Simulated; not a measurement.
The relaxed structure here is a generated cell of V: the first start was made by placing the elements on the sites of a structure type, and the end was not matched to a known phase here, so it may be hypothetical. Known forms of V include space group No. 229.

One stationary structure of V. These are r2SCAN (plane waves to 500 eV, PAW, scalar-relativistic) values and carry that method's errors.

```cif
data_V8
_chemical_formula_sum 'V8'
_space_group_name_H-M_alt 'P 1'
_space_group_IT_number 1
_cell_length_a 4.76707
_cell_length_b 4.76707
_cell_length_c 4.76707
_cell_angle_alpha 90.000
_cell_angle_beta 90.000
_cell_angle_gamma 90.000
loop_
_space_group_symop_operation_xyz
  'x, y, z'
loop_
_atom_site_label
_atom_site_type_symbol
_atom_site_fract_x
_atom_site_fract_y
_atom_site_fract_z
_atom_site_occupancy
V1 V 0.25000 0.00000 0.50000 1
V2 V 0.75000 0.00000 0.50000 1
V3 V 0.00000 0.50000 0.25000 1
V4 V 0.00000 0.50000 0.75000 1
V5 V 0.50000 0.25000 0.00000 1
V6 V 0.50000 0.75000 0.00000 1
V7 V 0.00000 0.00000 0.00000 1
V8 V 0.50000 0.50000 0.50000 1
```

Problem. Find the space group and the Wyckoff positions (tolerance 0.01 Å).

Solution. Space group Pm-3n (No. 223); a = 4.767 Å, b = 4.767 Å, c = 4.767 Å, α = 90.00°, β = 90.00°, γ = 90.00°

```json
[
 {"atom": "V", "site": "6c", "symmetry": "-4m.2", "x": "0.0000", "y": "0.5000", "z": "0.2500"},
 {"atom": "V", "site": "2a", "symmetry": "m-3.", "x": "0.0000", "y": "0.0000", "z": "0.0000"}
]
```

Problem. Give the shortest distances between elements (the closest pairs, up to four, under 3.6 Å).

Solution. V–V 2.38 Å.

```json
{
 "volume_per_atom": "13.54 Å³",
 "density": "6.25 g/cm³",
 "band_gap": "no gap (metallic)",
 "Density of states at the Fermi level": "about 0.98 states/eV/atom (0.05 eV Fermi–Dirac broadening, 10×10×10 k-mesh)",
 "magnetic_moment": "zero (the starting moments vanished)"
}
```

No spin polarisation in the result: the starting moments vanished.

The run could not lose the symmetry of its start: the end is stationary, and may be a saddle point rather than a minimum.

All atoms sit on sites fixed by symmetry, so only the cell could relax.
